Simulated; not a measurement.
AlN (wurtzite, space group No. 186) under volume change, the unnamed program at the PBEsol level (PAW), shape and atoms relaxed at each volume.

| V (Å³/atom) | E − E(relaxed) (meV/atom) | P (GPa) | gap on the k-mesh (eV) |
|---|---|---|---|
| 9.518 | 61.6 | 22.60 | 4.87 |
| 9.832 | 26.0 | 13.95 | 4.61 |
| 10.146 | 6.2 | 6.46 | 4.35 |
| 10.460 | 0.0 | -0.01 | 4.10 |
| 10.774 | 5.6 | -5.61 | 3.85 |
| 11.087 | ___ | ___ | ___ |
| 11.401 | ___ | ___ | ___ |

### Question
What belongs in the gaps?

### Answer

- 11.087, E − E(relaxed) (meV/atom): 21.5
- 11.087, P (GPa): -10.45
- 11.087, gap on the k-mesh (eV): 3.62
- 11.401, E − E(relaxed) (meV/atom): 46.1
- 11.401, P (GPa): -14.63
- 11.401, gap on the k-mesh (eV): 3.39

### Question
What does a third-order Birch–Murnaghan fit give for V₀, B₀ and B′?

### Answer
V₀ = 10.46 Å³/atom, B₀ = 200 GPa, B′ = 3.8.

### Question
How does the gap respond to pressure near equilibrium?

### Answer
dE_g/d ln V ≈ -8.2 eV, so dE_g/dP = −(dE_g/d ln V)/B₀ ≈ 41 meV/GPa (for the gap sampled on this mesh).

Space group P6_3mc (wurtzite). The PBEsol relaxation kept the symmetry of its start.

Potentials: the earlier of the program's two PAW sets. The files were generated under PBE; for other functionals the program regenerates the frozen cores, and for LDA and PBEsol the local potential too.
